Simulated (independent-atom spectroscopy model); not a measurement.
# X-ray reflectivity of CeO₂ / W / SrTiO₃

Calculated: specular X-ray reflectivity by Parratt recursion with Névot-Croce roughness and Henke factors; no beam divergence or background; θ is the grazing angle of incidence, not 2θ. Photon energy 8047.8 eV; layers from the top.

| layer | density (g/cm³) | thickness (nm) | roughness of its top (nm) |
| --- | --- | --- | --- |
| CeO₂ | 7.04 | 38.7 | 0.54 |
| W | 19.02 | 38.4 | 0.5 |
| SrTiO₃ | 5.12 | substrate | 0.4 |

(θ (°), log₁₀ R): (0.060, -0.02), (0.070, -0.02), (0.080, -0.03), (0.090, -0.03), (0.100, -0.04), (0.110, -0.04), (0.120, -0.04), (0.130, -0.05), (0.140, -0.05), (0.150, -0.06), (0.160, -0.06), (0.170, -0.07), (0.180, -0.07), (0.190, -0.08), (0.200, -0.08), (0.210, -0.09), (0.220, -0.10), (0.230, -0.10), (0.240, -0.11), (0.250, -0.12), (0.260, -0.13), (0.270, -0.14), (0.280, -0.16), (0.290, -0.17), (0.300, -0.19), (0.310, -0.22), (0.320, -0.25), (0.330, -0.29), (0.340, -0.34), (0.350, -0.42), (0.360, -0.52), (0.370, -0.61), (0.380, -0.68), (0.390, -0.81), (0.400, -1.05), (0.410, -1.20), (0.420, -1.03), (0.430, -0.89), (0.440, -0.91), (0.450, -1.11)

The reflectivity stays below one half from 0.34° on. Away from its ends the grid shows 1 minimum deeper than 0.02 in log₁₀ R, and log₁₀ R is -1.1 at 0.45°.
